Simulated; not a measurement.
Computed properties of Mo$_{3}$Ir

Mo3Ir:
```yaml
crystal:
  lattice:
    - [3.93655, 0.00000, 0.00000]
    - [0.00000, 3.93655, 0.00000]
    - [0.00000, 0.00000, 3.93655]
  atoms:
    - { symbol: Mo, position: [0.00000, 0.50000, 0.50000] }
    - { symbol: Mo, position: [0.50000, 0.50000, 0.00000] }
    - { symbol: Mo, position: [0.50000, 0.00000, 0.50000] }
    - { symbol: Ir, position: [0.00000, 0.00000, 0.00000] }
```

Space group Pm-3m (No. 221), Cu3Au type; conventional cell a = b = c = 3.937 Å, α = β = γ = 90.00°.

Method: DFT-r²SCAN with PAW potentials. The cell and atoms are relaxed at this level. Other levels are named where they apply.

**Cell and energy**

| Quantity | Result |
|---|---|
| Volume per atom | 15.25 Å³ |
| Density | 13.07 g/cm³ |
| Formation energy from the elements (no fitted shifts) | 0.009 eV/atom |

**Electronic structure**

| Item | Result |
|---|---|
| Electronic character | metallic (no gap) |
| Density of states at the Fermi level | 0.99 states/eV per atom (mean over ±0.08 eV) |
| Gap with spin–orbit coupling | none (metallic) |

**Mechanics**

| Item | Value |
|---|---|
| Bulk modulus (Birch–Murnaghan fit) | 291 GPa |
| Pressure derivative B′ | 4.3 |
| Elastic constants (relaxed ions, GPa) | C11 = 376, C12 = 251, C44 = 148 |
| Mechanical stability | stable (all eigenvalues of C positive) |
| Hill bulk and shear moduli | 293 and 105 GPa |
| Young's modulus | 280 GPa |
| Poisson's ratio | 0.34 |
| Debye temperature from the elastic constants | 381 K |

**Charges**

| Property | Value |
|---|---|
| Bader charges | Mo +0.46, Ir -1.38 e |

A made-up cell: these elements were put on the sites of a structure type; neither database checked (COD, Materials Project) lists it. Whether it is the stable phase at ambient conditions was not checked. The r²SCAN relaxation kept the symmetry of its start; its stability against distortions is not shown here. The run is not spin-polarised. As this level gives no gap, shear constants depend on the k-mesh and smearing (Fermi–Dirac, 0.1 eV here). The references are the lowest solids computed at this level, not always the standard phases. Spin–orbit coupling is left out wherever it is not named.

Potentials: the earlier of the program's two PAW sets. The files were generated under PBE; for other functionals the program regenerates the frozen cores, and for LDA and PBEsol the local potential too.
